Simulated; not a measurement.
A run. Input:

Input:
```yaml
crystal:
  lattice:
    - [2.8769458349, 0.0, 0.0]
    - [0.0, 2.8769458349, 0.0]
    - [0.0, 0.0, 3.5264881206]
  atoms:
    - { symbol: Zn, position: [0.5, 0.5, 0.5] }
    - { symbol: Pt, position: [0.0, 0.0, 0.0] }
kpoints:
  mp_grid: { grid: [10, 10, 9] }
  band_path:
    path:
      - [[0.0, 0.0, 0.0], [0.0, 0.5, 0.0], [0.5, 0.5, 0.0], [0.0, 0.0, 0.0], [0.0, 0.0, 0.5], [0.0, 0.5, 0.5], [0.5, 0.5, 0.5], [0.0, 0.0, 0.5]]  # Γ-X-M-Γ-Z-R-A-Z
      - [[0.0, 0.5, 0.0], [0.0, 0.5, 0.5]]  # X-R
      - [[0.5, 0.5, 0.0], [0.5, 0.5, 0.5]]  # M-A
    npoints: 8
basis: { xc_grid: 2 }
hamiltonian:
  xc: pbe
  pseudopotentials: { kind: paw }
magnetization: { noncollinear: true, spin_orbit: true }
scf:
  n_extra_bands: 12
  convergence: { dr2_threshold: 0.0000000001 }
  occupations: { method: gaussian, width: 0.05 }
output: { eigenvalues: true }
```

Output (shortened):

```
Pseudopotential: Zn, paw_fr, valence charge 12
Pseudopotential: Pt, paw_fr, valence charge 18
Functional definition: PBE
non-collinear run that drives no moment, with spin-orbit …
Crystal: 2 atoms, lattice volume = 29.188 Å³
Basis set: ecut = 420 eV, 575 PW (Γ), exchange–correlation on 40×40×48 points (8 copies of the dense FFT grid, shifted against one another)
Bands: 42, of which v1, the nominal top of the filled ones, is band 30 counted from 1 (29 counted from 0)
Symmetry: 16 space group operations + 16 with time reversal
k-points: 105 of 900
Projection manifold: j_resolved (fully-relativistic pseudo-atomic orbitals)
SCF iter   1: F=—  HF=-15879.100648 eV  |F-HF|=—  |Δ(HF+E_count)|=         —  Δρ=1.23e-1  dr2=5.64e0  dr2_m=0.00e0 (ungated)  ethr=3.10e-3  |M|=0.00e0 ∫|m|=0.00e0 μB  |m|>n=0.0e0 m-floor=0.0e0 τ_xc=0.0e0  β_m=0.30  ⟨swp⟩=6.8  Hψ=10443  notcnv=0  defer=98
preconditioner: auto → none
SCF iter   2: F=—  HF=-15877.861826 eV  |F-HF|=—  |Δ(HF+E_count)|=    1.24e0  Δρ=2.70e-2  dr2=2.18e-1  dr2_m=0.00e0 (ungated)  ethr=3.10e-3  |M|=0.00e0 ∫|m|=0.00e0 μB  |m|>n=0.0e0 m-floor=0.0e0 τ_xc=0.0e0  β_m=0.28  ⟨swp⟩=3.0  Hψ=4607  notcnv=0  defer=634
SCF iter   3: F=—  HF=-15877.805259 eV  |F-HF|=—  |Δ(HF+E_count)|=   5.66e-2  Δρ=2.03e-2  dr2=4.49e-2  dr2_m=0.00e0 (ungated)  ethr=7.26e-4  |M|=0.00e0 ∫|m|=0.00e0 μB  |m|>n=0.0e0 m-floor=0.0e0 τ_xc=0.0e0  β_m=0.42  ⟨swp⟩=2.6  Hψ=3880  notcnv=0  defer=626
SCF iter   4: F=—  HF=-15877.799165 eV  |F-HF|=—  |Δ(HF+E_count)|=   6.09e-3  Δρ=7.02e-3  dr2=7.27e-3  dr2_m=0.00e0 (ungated)  ethr=1.50e-4  |M|=0.00e0 ∫|m|=0.00e0 μB  |m|>n=0.0e0 m-floor=0.0e0 τ_xc=0.0e0  β_m=0.44  ⟨swp⟩=2.0  Hψ=2571  notcnv=0  defer=626
SCF iter   5: F=—  HF=-15877.798032 eV  |F-HF|=—  |Δ(HF+E_count)|=   1.13e-3  Δρ=1.12e-3  dr2=2.23e-4  dr2_m=0.00e0 (ungated)  ethr=2.42e-5  |M|=0.00e0 ∫|m|=0.00e0 μB  |m|>n=0.0e0 m-floor=0.0e0 τ_xc=0.0e0  β_m=0.64  ⟨swp⟩=2.0  Hψ=2980  notcnv=0  defer=626
SCF iter   6: F=—  HF=-15877.798092 eV  |F-HF|=—  |Δ(HF+E_count)|=   5.98e-5  Δρ=1.82e-4  dr2=4.98e-6  dr2_m=0.00e0 (ungated)  ethr=7.42e-7  |M|=0.00e0 ∫|m|=0.00e0 μB  |m|>n=0.0e0 m-floor=0.0e0 τ_xc=0.0e0  β_m=0.66  ⟨swp⟩=2.3  Hψ=3434  notcnv=0  defer=626
SCF iter   7: F=—  HF=-15877.798090 eV  |F-HF|=—  |Δ(HF+E_count)|=   1.92e-6  Δρ=3.27e-5  dr2=8.18e-8  dr2_m=0.00e0 (ungated)  ethr=1.66e-8  |M|=0.00e0 ∫|m|=0.00e0 μB  |m|>n=0.0e0 m-floor=0.0e0 τ_xc=0.0e0  β_m=0.73  ⟨swp⟩=2.4  Hψ=3423  notcnv=0  defer=626
SCF iter   8: F=—  HF=-15877.798089 eV  |F-HF|=—  |Δ(HF+E_count)|=   1.03e-6  Δρ=4.02e-6  dr2=1.18e-9  dr2_m=0.00e0 (ungated)  ethr=2.73e-10  |M|=0.00e0 ∫|m|=0.00e0 μB  |m|>n=0.0e0 m-floor=0.0e0 τ_xc=0.0e0  β_m=0.79  ⟨swp⟩=2.1  Hψ=3435  notcnv=0  defer=626
SCF iter   9: F=-15877.798089 eV  HF=-15877.798089 eV  |F-HF|=0.00e0  |Δ(HF+E_count)|=  1.86e-10  Δρ=3.22e-7  dr2=1.35e-11  dr2_m=0.00e0 (ungated)  ethr=1.00e-12  |M|=0.00e0 ∫|m|=0.00e0 μB  |m|>n=0.0e0 m-floor=0.0e0 τ_xc=0.0e0  ⟨swp⟩=8.3  Hψ=7807  notcnv=0
SCF 1 converged in 9 iterations: F = -15877.798089 eV  dr2 = 1.35e-11
NSCF: frozen V_eff on 75 k-points
SCF converged after 9 iterations
Magnetization: |M| = 0.0000 μB,  M = (+0.0000, +0.0000, +0.0000) μB
Absolute magnetization: 0.0000 μB (∫|m|)
  site 0: m = (+0.0000, +0.0000, +0.0000) μB, |m| = 0.0000 μB  (R = 1.11 Å)
  site 1: m = (+0.0000, +0.0000, +0.0000) μB, |m| = 0.0000 μB  (R = 1.11 Å)
Free energy (F): -15877.798089 eV
Harris-Foulkes:  -15877.798089 eV  (|F-HF|=0.00e0)
Internal energy: -15877.797087 eV  (E = F + TS)
E sigma→0 (E₀):  -15877.797588 eV
Entropy (-TS):   -0.001002 eV (-0.501 meV/atom)
Fermi energy:    17.632131 eV
--- Per-component energies (eV) ---
  E_band       = -100.108028
  E_kinetic    = 769.850817
  E_local      = -3023.840971  (includes V_loc(G=0)·N_el)
  E_nonlocal   = 800.553891
  E_hartree    = 1194.227415
  E_xc         = -400.135248
  E_vxc        = -356.428881  (∫ρ·V_xc dr)
  E_paw        = -11307.309917  (= ΣΔE_a)
  E_vpaw       = -678.697432  (= ΣTr[D̂ρ^β])
  E_aug_tail   = -0.000183  (compensation charges beyond the density's cutoff)
  E_ewald      = -3911.142892
  E_smearing   = -0.001002  (= −TS)
  E_closure    =  0.000000  (closes the sum)
  Σ components = -15877.798089   (vs F -15877.798089, Δ=0.00e0)
  [band-id]    e_kinetic+e_local+e_nonlocal+2·e_hartree+e_vxc+e_vpaw+e_augmentation_tail = -100.107928   (vs E_band -100.108028, Δ=1.01e-4)
--- Band table (eV; the first three rows and the last of 105) ---
  k-point 0: bands = ["-80.4243", "-80.4243", "-45.7508", "-45.7508", "-30.7891", "-30.7891", "-30.7312", "-30.7312", "7.4017", "7.4017", "9.9940", "9.9940", "10.0336", "10.0336", "10.7136", "10.7136", "10.8143", "10.8143", "11.0648", "11.0648", "13.0022", …
  k-point 1: bands = ["-80.4243", "-80.4243", "-45.7510", "-45.7510", "-30.7909", "-30.7909", "-30.7311", "-30.7311", "7.5799", "7.5799", "10.0347", "10.0347", "10.0629", "10.0629", "10.7264", "10.7264", "10.8269", "10.8269", "11.0713", "11.0713", "12.9657", …
  k-point 2: bands = ["-80.4242", "-80.4242", "-45.7515", "-45.7515", "-30.7952", "-30.7952", "-30.7307", "-30.7307", "8.1004", "8.1004", "10.1384", "10.1384", "10.1397", "10.1397", "10.7609", "10.7609", "10.8610", "10.8610", "11.0883", "11.0883", "12.8686", …
  k-point 104: bands = ["-80.4110", "-80.4110", "-45.7968", "-45.7968", "-30.9304", "-30.9304", "-30.8402", "-30.8402", "10.2808", "10.2808", "10.4228", "10.4228", "10.5404", "10.5404", "11.0689", "11.0689", "11.3044", "11.3044", "12.0017", "12.0017", …
```

Cost: about 25 core-seconds (a rough figure) on shared cores.

Space group P4/mmm (L1₀ or tetragonal B2). The workflow started from a Materials Project entry (that database holds measured and hypothetical structures alike); the Crystallography Open Database files this formula in space group No. 123, but the cells were not matched. Its standing as an ambient phase is unchecked. The cell was relaxed with PBE under the symmetry of its start; of distortions, only those at the zone centre were tested. No spin polarisation was allowed.

Potentials: the later of the program's two PAW sets.

The program is a plane-wave DFT code.
